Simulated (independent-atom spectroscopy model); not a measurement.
## Electron backscattering and penetration of LaSe₂

Material: LaSe₂, density 6.246 g/cm³ (from a DFT-relaxed cell). Simulated by single-scattering Monte Carlo in a thick homogeneous target (6000 tracks per energy, so values carry statistical noise): Dirac partial-wave elastic cross sections of free atoms and continuous slowing down by the Joy-Luo formula, without straggling or secondary electrons. Tracks are followed down to 3 % of the beam energy or 100 eV, whichever is larger.

Beam tilt 30° from the normal.

```tsv
beam (keV)	backscatter coefficient	mean exit energy / beam energy	depth holding 99 % of tracks (nm)	median deposition depth (nm)	radius holding 90 % of exits (nm)
15	0.42	0.75	940	270	530
20	0.43	0.75	1500	430	850
25	0.43	0.75	2200	630	1200
```

Run: 1.6 s of CPU time on 1 thread of Intel(R) Xeon(R) Processor @ 2.60GHz (shared host), peak memory 0.87 GiB.
